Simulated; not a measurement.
Input file for the program:

Input:
```yaml
crystal:
  lattice:
    - [-2.0386343623, 2.0386343623, 3.9337208379]
    - [2.0386343623, -2.0386343623, 3.9337208379]
    - [2.0386343623, 2.0386343623, -3.9337208379]
  atoms:
    - { symbol: Sn, position: [0.0, 0.0, 0.0] }
    - { symbol: F, position: [0.7601453807, 0.7601453807, 0.0] }
    - { symbol: F, position: [0.2398546193, 0.2398546193, 0.0] }
    - { symbol: F, position: [0.5, 0.0, 0.5] }
    - { symbol: F, position: [0.0, 0.5, 0.5] }
kpoints:
  mp_grid: { grid: [10, 10, 10] }
  band_path:
    path:
      - [[0.0, 0.0, 0.0], [0.0, 0.0, 0.5], [0.25, 0.25, 0.25], [0.0, 0.5, 0.0], [0.0, 0.0, 0.0], [0.5, 0.5, -0.5], [0.3171446812, 0.6828553188, -0.3171446812]]  # Γ-X-P-N-Γ-M-S
      - [[-0.3171446812, 0.3171446812, 0.3171446812], [0.0, 0.0, 0.0]]  # S_0-Γ
      - [[0.0, 0.0, 0.5], [-0.1342893625, 0.1342893625, 0.5]]  # X-R
      - [[0.5, 0.5, -0.1342893625], [0.5, 0.5, -0.5]]  # G-M
      - [VBM, CBM]
    npoints: 12
hamiltonian:
  xc: r2scan
  pseudopotentials: { kind: paw }
scf:
  n_extra_bands: 10
  convergence: { dr2_threshold: 0.0000000001 }
  occupations: { method: fixed }
checkpoint: { write: static.run }
output:
  forces: true
  stress: true
  eigenvalues: true
  cutoff_correction: 700 eV
  dos:
    e_range: [-15.0, 12.0]
    de: 0.05
    nscf_kmesh: { grid: [14, 14, 14] }
    projected: { site_lists: { cell: [F, Sn] } }
```

Output (shortened):

```
Pseudopotential: Sn, paw, valence charge 14
Pseudopotential: F, paw, valence charge 7
Functional definition: r2SCAN
Crystal: 5 atoms, lattice volume = 65.395 Å³
Basis set: ecut = 500 eV, 1663 PW (Γ), exchange–correlation on 144×144×144 points (64 copies of the dense FFT grid, shifted against one another)
Bands: 31, of which v1, the nominal top of the filled ones, is band 21 counted from 1 (20 counted from 0)
Symmetry: 16 space group operations
Space group: I4/mmm (ITA 139), of the structure as read, at distance tolerance 4.0e-5 Å
k-points: 102 of 1000
SCF iter   1: F=—  HF=-9279.135417 eV  |F-HF|=—  |Δ(HF+E_count)|=         —  Δρ=1.18e-2  dr2=7.94e-2  dr2_τ=1.56e-1  ethr=1.77e-3  ⟨swp⟩=4.3  Hψ=12512  notcnv=0  defer=803
preconditioner: auto → none
SCF iter   2: F=—  HF=-9279.178618 eV  |F-HF|=—  |Δ(HF+E_count)|=   4.32e-2  Δρ=7.44e-3  dr2=1.30e-2  dr2_τ=2.88e-3  ethr=1.89e-4  ⟨swp⟩=3.0  Hψ=6528  notcnv=0  defer=807
SCF iter   3: F=—  HF=-9279.176371 eV  |F-HF|=—  |Δ(HF+E_count)|=   2.25e-3  Δρ=2.60e-3  dr2=2.24e-3  dr2_τ=3.00e-4  ethr=3.09e-5  ⟨swp⟩=2.9  Hψ=4749  notcnv=0  defer=816
SCF iter   4: F=—  HF=-9279.176187 eV  |F-HF|=—  |Δ(HF+E_count)|=   1.85e-4  Δρ=1.24e-3  dr2=6.29e-4  dr2_τ=5.57e-5  ethr=5.32e-6  ⟨swp⟩=2.3  Hψ=3685  notcnv=0  defer=816
SCF iter   5: F=—  HF=-9279.176039 eV  |F-HF|=—  |Δ(HF+E_count)|=   1.48e-4  Δρ=1.86e-4  dr2=1.08e-5  dr2_τ=1.50e-6  ethr=1.50e-6  ⟨swp⟩=2.0  Hψ=3920  notcnv=0  defer=814
SCF iter   6: F=—  HF=-9279.176038 eV  |F-HF|=—  |Δ(HF+E_count)|=   4.92e-7  Δρ=4.38e-5  dr2=5.64e-7  dr2_τ=1.05e-7  ethr=2.58e-8  ⟨swp⟩=2.3  Hψ=4253  notcnv=0  defer=572
SCF iter   7: F=—  HF=-9279.176039 eV  |F-HF|=—  |Δ(HF+E_count)|=   7.92e-7  Δρ=7.31e-6  dr2=2.52e-8  dr2_τ=2.50e-9  ethr=1.34e-9  ⟨swp⟩=2.5  Hψ=4697  notcnv=0  defer=567
SCF iter   8: F=—  HF=-9279.176039 eV  |F-HF|=—  |Δ(HF+E_count)|=   8.24e-9  Δρ=1.30e-6  dr2=3.21e-10  dr2_τ=1.11e-10  ethr=6.00e-11  ⟨swp⟩=2.5  Hψ=4652  notcnv=0  defer=568
SCF iter   9: F=-9279.176039 eV  HF=-9279.176039 eV  |F-HF|=3.64e-12  |Δ(HF+E_count)|=  5.42e-10  Δρ=9.45e-8  dr2=5.61e-12  dr2_τ=4.95e-13  ethr=1.00e-12  ⟨swp⟩=11.6  Hψ=19690  notcnv=0
SCF 1 converged in 9 iterations: F = -9279.176039 eV  dr2 = 5.61e-12
NSCF: frozen V_eff on 30 k-points
NSCF: frozen V_eff on 30 k-points
NSCF: frozen V_eff on 30 k-points
NSCF: frozen V_eff on 30 k-points
NSCF: frozen V_eff on 1 k-points
NSCF: frozen V_eff on 8 k-points
NSCF: frozen V_eff on 7 k-points
NSCF: frozen V_eff on 7 k-points
NSCF: frozen V_eff on 7 k-points
NSCF: frozen V_eff on 125 k-points
NSCF: frozen V_eff on 244 k-points
SCF converged after 9 iterations
Free energy (F): -9279.176039 eV
Harris-Foulkes:  -9279.176039 eV  (|F-HF|=3.64e-12)
Internal energy: -9279.176039 eV  (E = F + TS)
E sigma→0 (E₀):  -9279.176039 eV
Estimated correction to a cutoff of 700 eV: -0.028331 eV
Fermi energy:    2.002244 eV
--- Per-component energies (eV) ---
  E_band       = -338.386242
  E_kinetic    = 1019.303604
  E_local      = -3434.518962  (includes V_loc(G=0)·N_el)
  E_nonlocal   = 262.467125
  E_hartree    = 1500.058551
  E_xc         = -685.451154
  E_vxc        = -561.283235  (∫ρ·V_xc dr)
  E_paw        = -4986.724716  (= ΣΔE_a)
  E_vpaw       = -664.690144  (= ΣTr[D̂ρ^β])
  E_aug_tail   = 0.003962  (compensation charges beyond the density's cutoff)
  E_vtau       = 40.214266  (kinetic-family band-sum trace: ∫τ·v_τ [+ j·A + Jᵃ·Aᵃ] dr)
  E_ewald      = -2954.924202
  E_core_change = 0.609754  (= ΣΔE_core)
  E_smearing   =  0.000000  (= −TS)
  E_closure    = 0.000000  (closes the sum)
  Σ components = -9279.176039   (vs F -9279.176039, Δ=0.00e0)
  [band-id]    e_kinetic+e_local+e_nonlocal+2·e_hartree+e_vxc+e_vpaw+e_augmentation_tail+e_vtau = -338.386283   (vs E_band -338.386242, Δ=-4.11e-5)
--- Forces (eV/Å), atoms counted from 1 ---
  atom   1  Sn     0.00000000     0.00000000     0.00000000
  atom   2  F      0.00000000     0.00000000    -0.00090154
  atom   3  F      0.00000000     0.00000000     0.00090154
  atom   4  F      0.00000000     0.00000000     0.00000000
  atom   5  F      0.00000000     0.00000000     0.00000000
  max |Σ_I F_I| component: 2.17e-19 eV/Å
--- Stress (GPa, compression-positive) ---
       -0.003570       0.000000       0.000000
        0.000000      -0.003570       0.000000
        0.000000       0.000000       0.008047
  P = ⅓ Tr σ = 0.0003 GPa (0.003 kbar)
--- Band table (eV; the first three rows and the last of 102) ---
  k-point 0: bands = ["-21.2416", "-21.1891", "-20.4213", "-18.9808", "-17.5381", "-17.3854", "-17.3854", "-16.3766", "-15.8327", "-3.1775", "-3.1775", "-1.7383", "-0.8496", "-0.0849", "-0.0849", "-0.0379", "0.8194", "0.8194", "0.8302", "1.7812", "1.7812", …
  k-point 1: bands = ["-21.1932", "-21.1387", "-20.4116", "-18.9950", "-17.5413", "-17.3872", "-17.3864", "-16.5109", "-15.8746", "-3.5527", "-2.9431", "-1.6615", "-0.5052", "-0.1894", "-0.1603", "-0.0326", "0.7892", "0.9223", "0.9243", "1.6078", "1.7842", …
  k-point 2: bands = ["-21.0557", "-21.0010", "-20.3863", "-19.0317", "-17.5500", "-17.3918", "-17.3893", "-16.8633", "-15.9905", "-4.2532", "-2.3142", "-1.4422", "-0.4625", "-0.4024", "0.1096", "0.1209", "0.6687", "1.1133", "1.2024", "1.2070", "1.7885", …
  k-point 101: bands = ["-21.2463", "-21.2097", "-20.1352", "-19.2936", "-17.5377", "-17.3811", "-17.3811", "-16.3774", "-15.8210", "-3.3071", "-3.3071", "-1.3511", "-0.7473", "-0.1482", "-0.1482", "-0.0792", "0.0931", "1.0055", "1.0055", "1.8531", "1.8531", …
```

Cost: around 90 core-seconds (rough) on shared cores.

The workflow started from a Materials Project entry (that database holds measured and hypothetical structures alike); the Crystallography Open Database files this formula in space group No. 139, but the cells were not matched. Whether it is the stable phase at ambient conditions was not checked. The cell was relaxed with r²SCAN under the symmetry of its start; its stability against distortions is not shown here. A crystal of weakly bound layers computed without a dispersion correction: the cell and the soft elastic constants depend strongly on that. Spin–orbit coupling is left out wherever it is not named.

Potentials: the later of the program's two PAW sets.

The program is a plane-wave DFT code.
